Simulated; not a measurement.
LaC:
```xyz
2
Lattice="0.0000 2.7152 2.7152 2.7152 0.0000 2.7152 2.7152 2.7152 0.0000" Properties=species:S:1:pos:R:3 pbc="T T T"
La     0.0000     0.0000     0.0000
C      2.7152     2.7152     2.7152
```

Relaxed with PBE. Special points in fractions of this cell's reciprocal vectors: Γ (0.000, 0.000, 0.000); X (0.500, 0.000, 0.500); U (0.625, 0.250, 0.625); K (0.375, 0.375, 0.750); L (0.500, 0.500, 0.500); W (0.500, 0.250, 0.750).

### Question
List the band energies nearest the Fermi level at these points for DFT-PBE with PAW potentials.

### Answer
In eV from the Fermi level; about four levels below and three above (degenerate sets whole), none deeper than 8.9 eV; points with the same levels are listed once.

| k | below | above |
|---|---|---|
| Γ | -8.68 | 0.48 0.48 0.48 |
| X | -8.61 | 0.07 0.64 0.68 0.68 |
| U | -7.98 -0.88 -0.25 | 0.29 1.86 3.46 |
| L | -6.66 -2.63 -1.34 -1.34 | 3.20 3.45 3.45 |
| W | -7.90 -1.14 | 0.09 0.09 2.73 2.73 |

Space group Fm-3m (rock salt). The start of the workflow was typed in or built on a structure type; neither database checked (COD, Materials Project) lists it. Whether it is the stable phase at ambient conditions was not checked. Symmetry was held in the PBE relaxation; whether a distortion lowers the energy is not shown. Its formation energy is positive at this level, so this hypothetical cell is not stable against the elements at this level. The run is not spin-polarised; with an odd number of electrons and holes in the C 2p bands, a magnetic state could lie lower and was not tried. Spin–orbit coupling is left out.

Potentials: the later of the program's two PAW sets.
